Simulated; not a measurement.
TiO (ideal rock salt with every site filled, whereas real TiO holds many vacancies on both sublattices), relaxed and computed with several functionals (plane waves, PAW). Much of their spread follows the volume that each gives.

```tsv
functional	V (Å³/atom)	B₀ by P(V) fit (GPa)
PBEsol	9.42	?
PBE	9.81	222
LDA	9.14	271
r²SCAN	9.64	242
```

Question: Fit a straight line to ln B₀ against ln V and predict the withheld value.

Answer: Least squares on the 3 shown rows: ln B₀ = -2.66 × ln V + (11.494), with a scatter of 2 %. For PBEsol this gives 252. The run itself gave 248, within the scatter.

Standing as an ambient phase not checked: TiO, rock salt. All cells were relaxed under the symmetry of their starts (and spin orders); stability against distortions was not tested throughout. Rows with no word on spin ran without spin polarisation.

Potentials: the later of the program's two PAW sets.

The program is a plane-wave DFT code.
